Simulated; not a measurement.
## Heat spreaders: bulk value against film value

A high bulk conductivity rests on phonons with long mean free paths, and thin layers cut exactly those.

The reference row is GaAs. Boundaries 200 nm apart add a scattering rate |v|/L to each mode. Flux 2 GW/m² across the layer.

**Data**

Computed with a plane-wave PAW program. bulk κ: LDA, phonon Boltzmann equation with three-phonon and isotope scattering, 300 K, full solution, mean over directions; bulk κ by relaxation time, film κ, the median mean free path: LDA, phonon Boltzmann equation with three-phonon and isotope scattering, 300 K, relaxation-time approximation.

The figures follow from the printed values by these rules: share kept = film value/bulk value, both by relaxation time; drop = flux × thickness/κ; relative value = κ_film/κ_film,ref.

| crystal | bulk κ (W/(m·K)) | bulk κ, relaxation time (W/(m·K)) | κ at 200 nm (W/(m·K)) | median mean free path (nm) | share kept (%) | temperature drop (K) | film κ (relative) |
|---|---|---|---|---|---|---|---|
| WTe2 (P6₃/mmc, hP6) | 28 | 26 | 13 | 240 | 50 | 31 | 0.62 |
| PbTe (rock salt) | 3.8 | 3.0 | 2.8 | 9.4 | 93 | 140 | 0.133 |
| CdS (zinc blende) | 24 | 22 | 11 | 200 | 50 | 36 | 0.52 |
| GaAs (zinc blende), reference | 44 | 42 | 21 | 200 | 50 | 19 | 1.00 |
| MgS (zinc blende) | 32 | 28 | 19 | 41 | 68 | 21 | 0.90 |

Runs started from generated or typed cells of the structure named: PbTe; CdS; GaAs. No claim is made that these are known or stable phases: WTe2 (P6₃/mmc, hP6). Over 15 meV/atom above the lowest phase of their formula at hand: MgS (31 meV/atom, r²SCAN). Spin–orbit coupling is left out unless named. LDA has no dispersion term, so the spacing of layers, chains or molecules in WTe2 (P6₃/mmc, hP6) can be off by several percent. Its film κ, like its bulk κ, is a mean over directions. Heat crosses its layers much less easily than it runs along them, so a film with its layers parallel to the surface would have a lower κ across it and a larger temperature drop than the table gives, and would rank lower.

**Worked example**

Arithmetic for CdS:

share kept: 100 × 11/22 = 50 %; temperature drop: 2 GW/m² × 200 nm/11 = 36 K; relative film κ: 11/21 = 0.52.

Arithmetic for GaAs:

share kept: 100 × 21/42 = 50 %; temperature drop: 2 GW/m² × 200 nm/21 = 19 K.

**Result**

In order of relative film κ, highest first: GaAs (1.00 ± 0.18) ≈ MgS (0.90 ± 0.16), WTe2 (P6₃/mmc, hP6) (0.62 ± 0.11) ≈ CdS (0.52 ± 0.094), PbTe (0.133 ± 0.024). The ± follows from allowances picked for this note (film κ 15 %, 10 % for the model), carried to first order and added in quadrature, each row's own inputs moving alone; ≈ joins neighbours closer than their two ± added in quadrature. On this figure 0 of 4 candidates do clearly better than the reference.

The trade-off between high bulk κ and high share kept leaves these rows undominated: PbTe (3.8, 93); MgS (32, 68); GaAs (44, 50). The reference is on the front.

**Caveats**

Four-phonon, defect and interface scattering are left out, and supercells and meshes follow a common rule, not a convergence test for each crystal. The rows are a sample and no shortlist: familiar crystals first, some related and some not, whatever their agreement with measurement; tables with many equal figures were not kept. As a rule kept out of such tables: 4f compounds, open-shell compounds run without a Hubbard term, cells found unstable in the tests at hand, cells close to a higher symmetry, and runs set to a pressure or over 12 % in volume from the crystal's fullest run.
